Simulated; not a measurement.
A cold calorimeter or bolometer resolves small energies when its absorber holds little heat, and in an insulator that falls as (T/Θ)³.

MgO serves as the reference. A cube of 1 mm edge at 2 K; all rows have a gap at this level.

Levels of theory: Debye temperature: PBE, elastic tensor, Hill average; volume per atom, density: PBE, relaxed cell.

Runs started from generated or typed cells of the structure named: AlN; MgS; CdS; MgO; Si; ZnS. Over 15 meV/atom above the lowest phase of their formula at hand: AlN (24 meV/atom, r²SCAN). Spin–orbit coupling is left out unless named.

Working rules: C per volume = 1944 J/(K·mol)(T/Θ)³/(0.6022 V) = 3228 (T/Θ)³/V; thermodynamic noise = √(k_B T² C_total); relative noise = noise/noise_ref.

```
crystal                     Debye temperature (K)  V (Å³/atom)  density (g/cm³)  C (J/K per cm³)  noise (eV)  noise (relative)
--------------------------  ---------------------  -----------  ---------------  ---------------  ----------  ----------------
AlN (zinc blende)                             919        10.67             3.19         3.118e-6        2590              0.91
MgS (rock salt)                               560        17.88             2.62         8.224e-6        4207              1.48
K2S (anti-fluorite)                           238        34.63             1.76         5.531e-5       10910               3.8
CdS (zinc blende)                             220        26.02             4.61         9.321e-5       14160               7.2
MgO (rock salt), reference                    895         9.62             3.48         3.744e-6        2838              1.00
Si (diamond type)                             630        20.46             2.28         5.048e-6        3300              1.16
ZnS (zinc blende)                             352        20.16             4.01         2.937e-5        7950               2.8
```

Task: One entry in the column «noise (relative)» was worked out wrongly. Which, and what should it be?

Result: The row of CdS shows 7.2. From its own inputs, relative noise: 14160/2838 = 5.0. The other rows agree with the rules.

With the correction: By relative noise (lowest first): AlN (0.91 ± 0.084) ≈ MgO (1.00 ± 0.092), Si (1.16 ± 0.11), MgS (1.48 ± 0.14), ZnS (2.8 ± 0.26), K2S (3.8 ± 0.35), CdS (5.0 ± 0.46). The ± follows from allowances picked for this note (Debye temperature 6 %, volume per atom 4 %), carried to first order and added in quadrature, each row's own inputs moving alone; ≈ joins neighbours closer than their two ± added in quadrature. 0 of the 6 others clearly beat the reference on this figure.

Θ comes from averaged elastic constants. Free carriers, two-level defects, nuclear spins and metal films add heat capacity that the Debye law lacks. Where several phases of a formula are at hand, those over 0.1 eV/atom above the lowest were not drawn (by r²SCAN where it compared them, else by the largest value; a layered or molecular lowest phase counts only with a dispersion term); other phases could lie lower still. The rows are a sample and no shortlist: familiar crystals first, some related and some not, whatever their agreement with measurement; tables with many equal figures were not kept. Limits of the draw: gap over 1 eV but for Si, Ge and GaAs, no magnets; for moduli and speeds, an anisotropy index under 2.5, no layered crystals; no unfamiliar magnets, and cubic perovskites only if shown or known to be stable. As a rule kept out of such tables: 4f compounds, open-shell compounds run without a Hubbard term, cells found unstable in the tests at hand, cells close to a higher symmetry, and runs set to a pressure or over 12 % in volume from the crystal's fullest run.
